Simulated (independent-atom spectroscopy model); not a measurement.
# Microprobe k-ratios of PrIO

Material: PrIO, density 6.162 g/cm³ (from a cell in the Crystallography Open Database). Simulated microprobe data: single-scattering Monte Carlo (8000 tracks, Dirac elastic cross sections, Joy-Luo stopping), k-ratios against notional pure-element standards, absorption on the way out, no fluorescence or Coster-Kronig feeding. H to Be give no line. Absorption of lines under 1 keV comes from tables that are poor there, so their k-ratios are uncertain by tens of per cent; lines near an edge of the matrix are ill-defined too.

Input settings:

```yaml
task: "epma"
elements: ["Pr", "I", "O"]
counts: [1, 1, 1]
density: 6.162   # g/cm^3
beam_energy: 20.0   # keV
take_off_angle: 40   # deg
```

Beam 20 keV at normal incidence, take-off angle 40°.

```
 line  mass share (%)  k-ratio  k / mass fraction  escaping fraction  mean depth (nm)
Pr Lα            49.6    0.442               0.89               0.83              390
 I Lα            44.7    0.426               0.95               0.85              420
 O Kα             5.6   0.0404               0.72               0.28              500
```

Run: 1.1 s of CPU time on 1 thread of Intel(R) Xeon(R) Processor @ 2.60GHz (shared host), peak memory 0.87 GiB. The time includes the standards where they had not yet been cached.
